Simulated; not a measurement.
## Is this DyMgSb3 stable against decomposition?

Computed with DFT PBE, scalar-relativistic, plane waves, PAW, and for the lanthanide a 4f-in-core norm-conserving potential. Settings: cutoffs of 420 to 630 eV as the potentials ask, Γ-centred meshes spaced at most about 0.3 Å⁻¹, and about 0.25 Å⁻¹ or finer for metals (2π included), Gaussian smearing. No spin polarisation.

Energies over the elements count from the elements' standard structures at the same level, with no fitted energy shifts.

All energies are static (0 K, no zero-point motion). Spin–orbit coupling, which can matter for Sb, is left out.

The competitors are the elements and 14 reference phases of this chemical system (from databases or known types, among them Dy2Sb5, Dy5Sb3, DyMg, DyMg2, DyMg3, DySb, Mg2Sb, Mg2Sb3), relaxed at the same level; other known phases may be missing.

The candidate was reached from: random cell.

```
CELL_PARAMETERS angstrom
4.27209 0.00000 0.00000
0.00000 4.29010 0.00000
0.00000 0.00000 7.90100
ATOMIC_POSITIONS crystal
Dy 0.50000 0.50000 0.50000
Mg 0.50000 0.00000 0.00000
Sb 0.00000 0.50000 0.81132
Sb 0.00000 0.50000 0.18868
Sb 0.00000 0.00000 0.50000
```

Question: Into what would it decompose?

Answer: Its formation energy is -0.325 eV/atom. The lowest competing mixture at this composition is this:

```tsv
phase	space group	source	share of atoms	ΔE_f (eV/atom)
Sb	-	element	0.2667	-0.0015
DySb	Fm-3m (No. 225)	COD	0.4000	-1.147
Mg3Sb2	Ia-3 (No. 206)	Materials Project	0.3333	-0.386
```

The lowest database cell of Sb (-0.0015) lies slightly below the reference, hence the non-zero entry.

The mixture lies at -0.588 eV/atom, and the candidate lies 0.26 eV/atom above it. The candidate matches no cell in the subsets of the Crystallography Open Database and the Materials Project at hand. A phase this far over the hull is unlikely to be made. It holds Sb–Sb pairs (shortest 2.98 Å).

The lanthanide is trivalent by construction, without f bands, f moments or other valences. The reference runs of the other elements, and any phases without the lanthanide, used 420 eV, which shifts energies against them by under 10 meV/atom. The lanthanide's reference is the lowest of its hcp, dhcp and fcc cells.
